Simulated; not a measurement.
MgO:
```xyz
2
Lattice="0.0000 2.1074 2.1074 2.1074 0.0000 2.1074 2.1074 2.1074 0.0000" Properties=species:S:1:pos:R:3 pbc="T T T"
Mg     0.0000     0.0000     0.0000
O      2.1074     2.1074     2.1074
```

Cartesian axes are those of the cell as given.

### Question
Give the high-frequency dielectric tensor and the Born effective charge tensors of the independent atoms from DFPT, plane-wave PAW PBEsol.

### Answer

ε∞:
```
3.24  0.00  0.00
0.00  3.24  0.00
0.00  0.00  3.24
```
Z* of atom 1 (Mg), rows: field, columns: displacement, in e:
```
1.98  0.00  0.00
0.00  1.98  0.00
0.00  0.00  1.98
```
Z* of atom 2 (O), rows: field, columns: displacement, in e:
```
-1.98   0.00   0.00
 0.00  -1.98   0.00
 0.00   0.00  -1.98
```

Space group Fm-3m (rock salt). The cell was relaxed with PBEsol under the symmetry of its start; phonons on a q-mesh show no instability.

Potentials: the earlier of the program's two PAW sets. The files were generated under PBE; for other functionals the program regenerates the frozen cores, and for LDA and PBEsol the local potential too.
